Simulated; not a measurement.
## Fitting the PBEsol energy curve of MgCu2

Space group Fd-3m:1 (No. 227). a = 7.021 Å, b = 7.021 Å, c = 7.021 Å, α = 90.00°, β = 90.00°, γ = 90.00°
| atom | site | symmetry | x | y | z |
| --- | --- | --- | --- | --- | --- |
| Cu | 16d | .-3m | 0.3750 | 0.6250 | 0.3750 |
| Mg | 8a | -43m | 0.2500 | 0.2500 | 0.2500 |

The cell was scaled at fixed shape and fractions and run with an electronic-structure code, built-in PAW, cutoff 420 eV; PBEsol, k mesh 7 × 7 × 7 on the cell of 6 atoms, fermi-dirac occupations of 0.05 eV, no spin polarisation, no spin-orbit coupling. The potentials were made for PBE. Energies are those that the program minimises, any entropy of the smearing included. For a metal such a mesh isn't converged to the digits shown.

```tsv
V (Å³/atom)	energy over the lowest row (meV/atom)
13.5554	3.17
13.8439	0.00
14.1323	0.87
14.4207	5.32
14.7091	12.98
14.9975	?
15.2859	36.52
```

Problem. Fit the third-order Birch-Murnaghan form, give V0, B0 and B′, and predict the energy left open.

Solution. With y = (V0/V)^(2/3), E = E0 + (9 V0 B0/16) [(y - 1)³ B′ + (y - 1)² (6 - 4y)]. Least squares through the rows shown give V0 = 13.9219 Å³/atom, E0 = -0.14 meV, B0 = 104.7 GPa (1 eV/Å³ = 160.218 GPa) and B′ = 4.60, with a largest miss of 0.01 meV. At V = 14.9975 the form with these constants gives 23.49 meV; the run gave 23.48 meV an atom.

Cost: the PBEsol equation of state behind this (6 atoms in its input) needed 21 s of wall time on 2 threads of Intel Xeon Platinum 8375C (Ice Lake). The host was shared, so the time is rough. The program was a development build.
